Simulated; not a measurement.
Unnamed-code input:

Unnamed-code input:
```yaml
crystal:
  lattice:
    - [0.0, 3.4228669273, 3.4228669273]
    - [3.4228669273, 0.0, 3.4228669273]
    - [3.4228669273, 3.4228669273, 0.0]
  atoms:
    - { symbol: Mg, position: [0.0, 0.0, 0.0] }
    - { symbol: Mg, position: [0.25, 0.25, 0.25] }
kpoints:
  mp_grid: { grid: [10, 10, 10] }
  band_path:
    path:
      - [[0.0, 0.0, 0.0], [0.5, 0.0, 0.5], [0.625, 0.25, 0.625]]  # Γ-X-U
      - [[0.375, 0.375, 0.75], [0.0, 0.0, 0.0], [0.5, 0.5, 0.5], [0.5, 0.25, 0.75], [0.5, 0.0, 0.5]]  # K-Γ-L-W-X
    npoints: 18
hamiltonian:
  xc: r2scan
  pseudopotentials: { paw: { folder: ./paw }, kind: paw }
scf:
  n_extra_bands: 8
  convergence: { dr2_threshold: 0.0000000001 }
  occupations: { method: gaussian, width: 0.1 }
checkpoint: { write: metal.run }
output:
  forces: true
  stress: true
  eigenvalues: true
  cutoff_correction: 700 eV
  dos:
    e_range: [-15.0, 12.0]
    de: 0.05
    nscf_kmesh: { grid: [16, 16, 16] }
    projected: { site_lists: { cell: [Mg] } }
```

Output (shortened):

```
Pseudopotentials: kind: paw
Pseudopotential: Mg, paw, valence charge 10
Functional definition: r2SCAN
Crystal: 2 atoms, lattice volume = 80.205 Å³
Basis set: ecut = 500 eV, 2085 PW (Γ), exchange–correlation on 144×144×144 points (64 copies of the dense FFT grid, shifted against one another)
Bands: 18, of which v1, the nominal top of the filled ones, is band 10 counted from 1 (9 counted from 0)
Symmetry: 48 space group operations
Space group: Fd-3m (ITA 227), of the structure as read, at distance tolerance 4.3e-5 Å
k-points: 47 of 1000
PAW frozen core: Mg, regenerated for the run's functional
Initial density: superposition of atomic densities (chi_scale 0.1, normalization cell)
Initial wavefunctions: pseudopotential atomic-orbital guess
Eigensolver: davidson
Functional: x = r2scan, c = r2scan; τ floored in thin density (d = 2e-4 eV/Å³)
iter 1 solved again at ethr=2.86e-4 eV; its pass at ethr=3.10e-3 eV (dr2=5.72e-2 eV) is discarded
SCF iter   1: F=—  HF=-3851.011825 eV  |F-HF|=—  |Δ(HF+E_count)|=         —  Δρ=7.76e-3  dr2=5.70e-2  dr2_τ=1.08e-4  ethr=2.86e-4  ⟨swp⟩=1.4  Hψ=5861  notcnv=0
all-band conjugate gradients solve this SCF's bands
preconditioner: auto → LDOS
SCF iter   2: F=—  HF=-3851.040688 eV  |F-HF|=—  |Δ(HF+E_count)|=   2.89e-2  Δρ=2.29e-3  dr2=6.32e-3  dr2_τ=7.00e-5  ethr=2.85e-4  ⟨swp⟩=2.0  Hψ=1692  notcnv=0
SCF iter   3: F=—  HF=-3851.043034 eV  |F-HF|=—  |Δ(HF+E_count)|=   2.35e-3  Δρ=1.20e-3  dr2=1.06e-3  dr2_τ=3.01e-6  ethr=3.16e-5  ⟨swp⟩=2.0  Hψ=1676  notcnv=0
SCF iter   4: F=—  HF=-3851.043418 eV  |F-HF|=—  |Δ(HF+E_count)|=   3.84e-4  Δρ=3.22e-4  dr2=1.47e-4  dr2_τ=5.92e-7  ethr=5.28e-6  ⟨swp⟩=2.0  Hψ=1312  notcnv=0
SCF iter   5: F=—  HF=-3851.043440 eV  |F-HF|=—  |Δ(HF+E_count)|=   2.17e-5  Δρ=5.57e-5  dr2=3.19e-6  dr2_τ=5.18e-9  ethr=7.36e-7  ⟨swp⟩=3.0  Hψ=1327  notcnv=0
SCF iter   6: F=—  HF=-3851.043443 eV  |F-HF|=—  |Δ(HF+E_count)|=   3.79e-6  Δρ=4.83e-6  dr2=1.37e-8  dr2_τ=5.47e-11  ethr=1.59e-8  ⟨swp⟩=2.0  Hψ=942  notcnv=0
SCF iter   7: F=—  HF=-3851.043444 eV  |F-HF|=—  |Δ(HF+E_count)|=   3.01e-7  Δρ=4.66e-7  dr2=1.05e-10  dr2_τ=1.44e-12  ethr=6.84e-11  ⟨swp⟩=2.0  Hψ=942  notcnv=0
SCF iter   8: F=-3851.043444 eV  HF=-3851.043444 eV  |F-HF|=9.55e-12  |Δ(HF+E_count)|=  6.14e-10  Δρ=5.68e-8  dr2=1.56e-12  dr2_τ=1.83e-14  ethr=1.00e-12  ⟨swp⟩=5.0  Hψ=2561  notcnv=0
the search or the solves at the SCF's close seem to have found levels that the self-consistency loop had missed (the run counts 1) …
SCF 1 converged in 8 iterations: F = -3851.043444 eV  dr2 = 1.56e-12
NSCF: frozen V_eff on 110 k-points
NSCF: frozen V_eff on 145 k-points
SCF converged after 8 iterations
Free energy (F): -3851.043444 eV
Harris-Foulkes:  -3851.043444 eV  (|F-HF|=9.55e-12)
Internal energy: -3851.036875 eV  (E = F + TS)
E sigma→0 (E₀):  -3851.040160 eV
Entropy (-TS):   -0.006568 eV (-3.284 meV/atom)
Estimated correction to a cutoff of 700 eV: -0.003948 eV
Fermi energy:    1.818333 eV
--- Per-component energies (eV) ---
  E_band       = -823.517282
  E_kinetic    = 134.032198
  E_local      = -4009.541855  (includes V_loc(G=0)·N_el)
  E_nonlocal   = 393.496916
  E_hartree    = 1420.241220
  E_xc         = -45.053229
  E_vxc        = -65.308504  (∫ρ·V_xc dr)
  E_paw        = -611.074686  (= ΣΔE_a)
  E_vpaw       = -121.029268  (= ΣTr[D̂ρ^β])
  E_aug_tail   = -0.000043  (compensation charges beyond the density's cutoff)
  E_vtau       = 4.350808  (kinetic-family band-sum trace: ∫τ·v_τ [+ j·A + Jᵃ·Aᵃ] dr)
  E_ewald      = -1133.084980
  E_core_change = -0.052416  (= ΣΔE_core)
  E_smearing   = -0.006568  (= −TS)
  E_closure    =  0.000000  (closes the sum)
  Σ components = -3851.043444   (vs F -3851.043444, Δ=0.00e0)
  [band-id]    e_kinetic+e_local+e_nonlocal+2·e_hartree+e_vxc+e_vpaw+e_augmentation_tail+e_vtau = -823.517308   (vs E_band -823.517282, Δ=-2.63e-5)
--- Forces (eV/Å), atoms counted from 1 ---
  atom   1  Mg     0.00000000     0.00000000     0.00000000
  atom   2  Mg     0.00000000     0.00000000     0.00000000
  max |Σ_I F_I| component: 5.55e-17 eV/Å
--- Stress (GPa, compression-positive) ---
        0.000249       0.000000       0.000000
        0.000000       0.000249       0.000000
        0.000000       0.000000       0.000249
  P = ⅓ Tr σ = 0.0002 GPa (0.002 kbar)
  The stress holds the Pulay correction. Without it, at fixed plane waves, as pw.x and ABINIT print it: P = -0.0184 GPa
  The stress includes an estimate of the error left by incomplete SCF convergence (largest component  0.0000 GPa …
--- Band table (eV; the first three rows and the last of 47) ---
  k-point 0: bands = ["-77.5426", "-77.5370", "-42.6498", "-42.6498", "-42.6498", "-42.6288", "-42.6288", "-42.6288", "-3.4470", "5.2222", "5.2222", "5.2222", "6.3091", "6.3091", "6.3091", "8.3793", "9.3731", "9.3731"]
  k-point 1: bands = ["-77.5425", "-77.5371", "-42.6500", "-42.6500", "-42.6496", "-42.6289", "-42.6286", "-42.6286", "-3.3499", "4.2817", "5.0110", "5.0110", "6.5668", "6.5983", "6.5983", "8.8284", "9.0072", "9.0072"]
  k-point 2: bands = ["-77.5422", "-77.5374", "-42.6505", "-42.6505", "-42.6493", "-42.6293", "-42.6281", "-42.6281", "-3.0611", "2.8731", "4.6888", "4.6888", "6.4888", "6.9478", "6.9478", "8.7565", "8.7565", "9.5621"]
  k-point 46: bands = ["-77.5398", "-77.5398", "-42.6535", "-42.6535", "-42.6394", "-42.6394", "-42.6251", "-42.6251", "-0.1246", "-0.1246", "1.8056", "1.8056", "6.7298", "6.7298", "8.6915", "8.6915", "12.3343", "12.3343"]
  band table: 18 of 18 bands, residual norms ≤ 1.0e-3 eV
```

Cost: around 21 core-seconds (rough) on shared cores.

The start of the workflow was typed in or built on a structure type; neither database checked (COD, Materials Project) lists it. It is not the phase usual at ambient conditions (space group No. 194). The r²SCAN relaxation kept the symmetry of its start. At this level the phase is mechanically unstable.

Potentials: the earlier of the program's two PAW sets. The files were generated under PBE; for other functionals the program regenerates the frozen cores, and for LDA and PBEsol the local potential too.

The unnamed code is a plane-wave DFT program.
